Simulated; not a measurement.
A run. Input:

Input:
```yaml
crystal:
  lattice:
    - [3.1916936673, 0.0, 0.0]
    - [-1.5958468336, 2.7640877969, 0.0]
    - [0.0, 0.0, 5.0994273199]
  atoms:
    - { symbol: Mg, position: [0.3333333333, 0.6666666667, 0.25] }
    - { symbol: Mg, position: [0.6666666667, 0.3333333333, 0.75] }
kpoints:
  mp_grid: { grid: [15, 15, 8] }
basis: { xc_grid: 2 }
hamiltonian:
  xc: pbesol
  pseudopotentials: { kind: paw }
scf:
  occupations: { method: gaussian, width: 0.1 }
relax:
  f_tol: 0.01
  max_steps: 60
  cell: { stress_tol: 0.008 }
output: { eigenvalues: true }
```

Output (shortened):

```
Pseudopotential: Mg, paw, valence charge 10
Functional definition: PBEsol
Crystal: 2 atoms, lattice volume = 44.988 Å³
Basis set: ecut = 420 eV, 881 PW (Γ), exchange–correlation on 48×48×72 points (8 copies of the dense FFT grid, shifted against one another)
Bands: 14, of which v1, the nominal top of the filled ones, is band 10 counted from 1 (9 counted from 0)
Symmetry: 24 space group operations
Space group: P63/mmc (ITA 194), of the structure as read, at distance tolerance 3.6e-5 Å
k-points: 135 of 1800
SCF iter   1: F=—  HF=-3824.105675 eV  |F-HF|=—  |Δ(HF+E_count)|=         —  Δρ=2.07e-3  dr2=1.04e-3  ethr=1.77e-3  ⟨swp⟩=5.0  Hψ=9426  notcnv=0
preconditioner: auto → none
SCF iter   2: F=—  HF=-3824.104410 eV  |F-HF|=—  |Δ(HF+E_count)|=   1.27e-3  Δρ=9.66e-4  dr2=3.18e-4  ethr=5.22e-6  ⟨swp⟩=2.8  Hψ=4394  notcnv=0
SCF iter   3: F=—  HF=-3824.104300 eV  |F-HF|=—  |Δ(HF+E_count)|=   1.10e-4  Δρ=1.56e-4  dr2=1.08e-5  ethr=1.59e-6  ⟨swp⟩=2.6  Hψ=3567  notcnv=0
SCF iter   4: F=—  HF=-3824.104286 eV  |F-HF|=—  |Δ(HF+E_count)|=   1.37e-5  Δρ=3.81e-5  dr2=3.05e-7  ethr=5.39e-8  ⟨swp⟩=2.2  Hψ=3064  notcnv=0
iter 5 did not close the SCF: its close was put off for the readings that it lacked (scf_convergence_deferred on its scf_iter line)
SCF iter   5: F=-3824.104286 eV  HF=-3824.104286 eV  |F-HF|=1.41e-8  |Δ(HF+E_count)|=   2.94e-7  Δρ=7.67e-6  dr2=1.29e-8  ethr=1.52e-9  ⟨swp⟩=2.0  Hψ=3161  notcnv=0
SCF iter   6: F=-3824.104286 eV  HF=-3824.104286 eV  |F-HF|=3.05e-11  |Δ(HF+E_count)|=   8.81e-9  Δρ=4.03e-7  dr2=2.83e-11  ethr=6.44e-11  ⟨swp⟩=2.0  Hψ=5892  notcnv=0
SCF 1 converged in 6 iterations: F = -3824.104286 eV  dr2 = 2.83e-11
relax step   1: F+E_penalty+E_count = -3824.10428603 eV  Δ(F+E_penalty+E_count) = +0.000e0 eV  max|allowed force component| = 2.776e-17 eV/Å  Δτ_max = 0.0000 Å  P = +0.016 GPa  Ω = 44.988 Å³  (6 SCF iters, dr2 threshold 1.00e-7 eV, accepted)
Crystal: 2 atoms, lattice volume = 45.003 Å³
iter 1 solved again at ethr=1.48e-9 eV; its pass at ethr=3.10e-3 eV (dr2=2.96e-7 eV) is discarded
SCF iter   1: F=—  HF=-3824.104322 eV  |F-HF|=—  |Δ(HF+E_count)|=         —  Δρ=2.25e-5  dr2=3.26e-7  ethr=1.48e-9  ⟨swp⟩=3.6  Hψ=14246  notcnv=0
preconditioner: auto → none
SCF iter   2: F=—  HF=-3824.104311 eV  |F-HF|=—  |Δ(HF+E_count)|=   1.15e-5  Δρ=9.66e-6  dr2=5.71e-8  ethr=1.48e-9  ⟨swp⟩=1.1  Hψ=1908  notcnv=0
SCF iter   3: F=-3824.104311 eV  HF=-3824.104311 eV  |F-HF|=8.64e-12  |Δ(HF+E_count)|=   1.24e-8  Δρ=5.02e-7  dr2=6.30e-11  ethr=1.28e-10  ⟨swp⟩=4.1  Hψ=5722  notcnv=0
SCF 2 converged in 3 iterations: F = -3824.104311 eV  dr2 = 6.30e-11
relax step   2: F+E_penalty+E_count = -3824.10431066 eV  Δ(F+E_penalty+E_count) = -2.463e-5 eV  max|allowed force component| = 2.544e-17 eV/Å  Δτ_max = 0.0000 Å  P = +0.003 GPa  Ω = 45.003 Å³  energy of the carried Pulay correction = -1.738e-7 eV  (3 SCF …
Crystal: 2 atoms, lattice volume = 45.001 Å³
iter 1 solved again at ethr=9.57e-10 eV; its pass at ethr=3.10e-3 eV (dr2=1.91e-7 eV) is discarded
SCF iter   1: F=—  HF=-3824.104328 eV  |F-HF|=—  |Δ(HF+E_count)|=         —  Δρ=1.82e-5  dr2=2.08e-7  ethr=9.57e-10  ⟨swp⟩=3.6  Hψ=14352  notcnv=0
preconditioner: auto → none
SCF iter   2: F=—  HF=-3824.104317 eV  |F-HF|=—  |Δ(HF+E_count)|=   1.08e-5  Δρ=7.72e-6  dr2=3.56e-8  ethr=9.57e-10  ⟨swp⟩=1.6  Hψ=1981  notcnv=0
SCF iter   3: F=-3824.104317 eV  HF=-3824.104317 eV  |F-HF|=1.50e-11  |Δ(HF+E_count)|=   6.54e-9  Δρ=4.92e-7  dr2=5.78e-11  ethr=2.16e-11  ⟨swp⟩=3.5  Hψ=7147  notcnv=0
SCF 3 converged in 3 iterations: F = -3824.104317 eV  dr2 = 5.78e-11
relax step   3: F+E_penalty+E_count = -3824.10431666 eV  Δ(F+E_penalty+E_count) = -6.001e-6 eV  max|allowed force component| = 4.626e-17 eV/Å  Δτ_max = 0.0000 Å  P = +0.004 GPa  Ω = 45.001 Å³  energy of the carried Pulay correction = -1.083e-7 eV  (3 SCF …
Crystal: 2 atoms, lattice volume = 45.001 Å³
iter 1 solved again at ethr=1.72e-8 eV; its pass at ethr=3.10e-3 eV (dr2=3.43e-6 eV) is discarded
SCF iter   1: F=—  HF=-3824.104328 eV  |F-HF|=—  |Δ(HF+E_count)|=         —  Δρ=1.22e-6  dr2=3.41e-10  ethr=1.72e-8  ⟨swp⟩=4.1  Hψ=15512  notcnv=0
preconditioner: auto → none
SCF iter   2: F=—  HF=-3824.104317 eV  |F-HF|=—  |Δ(HF+E_count)|=   1.10e-5  Δρ=3.57e-7  dr2=1.89e-11  ethr=1.71e-12  ⟨swp⟩=2.5  Hψ=3475  notcnv=0
SCF iter   3: F=—  HF=-3824.104317 eV  |F-HF|=—  |Δ(HF+E_count)|=  1.82e-11  Δρ=2.04e-7  dr2=5.82e-12  ethr=9.45e-14 (applied; sched 1.00e-12)  ⟨swp⟩=1.0  Hψ=1890  notcnv=0
SCF iter   4: F=-3824.104317 eV  HF=-3824.104317 eV  |F-HF|=4.55e-13  |Δ(HF+E_count)|=  9.55e-12  Δρ=8.47e-9  dr2=3.00e-14  ethr=1.00e-12  ⟨swp⟩=3.0  Hψ=7360  notcnv=0
SCF 4 converged in 4 iterations: F = -3824.104317 eV  dr2 = 3.00e-14
relax step   4: F+E_penalty+E_count = -3824.10431679 eV  Δ(F+E_penalty+E_count) = -1.365e-7 eV  max|allowed force component| = 4.395e-17 eV/Å  Δτ_max = 0.0000 Å  P = +0.004 GPa  Ω = 45.001 Å³  stress off target by 5.65e-3 GPa  SCF on the basis re-selected at …
basis re-selected at this cell: Δ(F+E_penalty+E_count) = -1.365e-7 eV, ΔP =  0.000 GPa vs the last step
the relaxation is at rest under the 24 symmetry operations that the run kept from its start: a minimum is not shown …
SCF converged after 4 iterations
Stability not checked: this state was not tested for a lower state beside it, because too few of the mixer's solves of this state at the end of the SCF gave a …
Free energy (F): -3824.104317 eV
Harris-Foulkes:  -3824.104317 eV  (|F-HF|=4.55e-13)
Internal energy: -3824.099512 eV  (E = F + TS)
E sigma→0 (E₀):  -3824.101914 eV
Entropy (-TS):   -0.004805 eV (-2.403 meV/atom)
Fermi energy:    5.769797 eV
--- Per-component energies (eV) ---
  E_band       = -708.862204
  E_kinetic    = 149.960091
  E_local      = -3225.147517  (includes V_loc(G=0)·N_el)
  E_nonlocal   = 192.708612
  E_hartree    = 1150.186743
  E_xc         = -56.368232
  E_vxc        = -73.083139  (∫ρ·V_xc dr)
  E_paw        = -562.504100  (= ΣΔE_a)
  E_vpaw       = -53.673729  (= ΣTr[D̂ρ^β])
  E_aug_tail   = -0.000005  (compensation charges beyond the density's cutoff)
  E_ewald      = -1473.052827
  E_core_change = 0.117725  (= ΣΔE_core)
  E_smearing   = -0.004805  (= −TS)
  E_closure    =  0.000000  (closes the sum)
  Σ components = -3824.104317   (vs F -3824.104317, Δ=0.00e0)
  [band-id]    e_kinetic+e_local+e_nonlocal+2·e_hartree+e_vxc+e_vpaw+e_augmentation_tail = -708.862202   (vs E_band -708.862204, Δ=2.36e-6)
--- Forces (eV/Å), atoms counted from 1 ---
  atom   1  Mg     0.00000000     0.00000000     0.00000000
  atom   2  Mg     0.00000000     0.00000000     0.00000000
  max |Σ_I F_I| component: 2.31e-17 eV/Å
--- Stress (GPa, compression-positive) ---
        0.005645       0.000000       0.000000
        0.000000       0.005645       0.000000
        0.000000       0.000000       0.001725
  P = ⅓ Tr σ = 0.0043 GPa (0.043 kbar)
--- Band table (eV; the first three rows and the last of 135) ---
  k-point 0: bands = ["-69.8507", "-69.8472", "-36.8115", "-36.7797", "-36.7797", "-36.7743", "-36.7739", "-36.7739", "-1.2436", "4.1311", "4.6586", "16.6804", "16.6804", "16.7985"]
  k-point 1: bands = ["-69.8506", "-69.8473", "-36.8101", "-36.7795", "-36.7795", "-36.7758", "-36.7742", "-36.7742", "-1.1530", "3.0771", "5.8678", "16.7519", "16.7519", "16.8592"]
  k-point 2: bands = ["-69.8502", "-69.8477", "-36.8061", "-36.7798", "-36.7789", "-36.7789", "-36.7748", "-36.7748", "-0.8817", "1.9567", "7.4537", "15.1329", "16.9580", "16.9580"]
  k-point 134: bands = ["-69.8467", "-69.8467", "-36.8029", "-36.8029", "-36.7942", "-36.7942", "-36.7809", "-36.7809", "5.9381", "5.9381", "6.4174", "6.4174", "7.3240", "7.3240"]
--- Relaxed structure (3 steps of the walk, 3 accepted, 1 SCFs on fresh bases) ---
  F+E_penalty+E_count = -3824.10431679 eV   max|allowed force component| = 4.395e-17 eV/Å   (the final SCF, on the basis selected at the relaxed cell)
  cell:  # Å, volume = 45.0007 Å³
    - [3.189291258344272, -2.8845884465961794e-11, 0.0]
    - [-1.5946456291471547, 2.762007249808202, 0.0]
    - [0.0, 0.0, 5.10858631698163]
  atoms:
    - { symbol: Mg, position: [0.33333333333333326, 0.6666666666666667, 0.25000000000000006] }
    - { symbol: Mg, position: [0.6666666666666665, 0.3333333333333333, 0.7500000000000002] }
```

Cost: roughly 12 core-seconds on shared cores.

Space group P6_3/mmc (hcp (Mg type)). Symmetry was held in the PBEsol relaxation. The relaxed c/a lies below the measured ratio of magnesium. It is soft, and so sensitive to k-mesh and smearing, of which only one setting was run: don't take the difference for PBEsol's own.

Potentials: the later of the program's two PAW sets.

The program is a plane-wave DFT code.
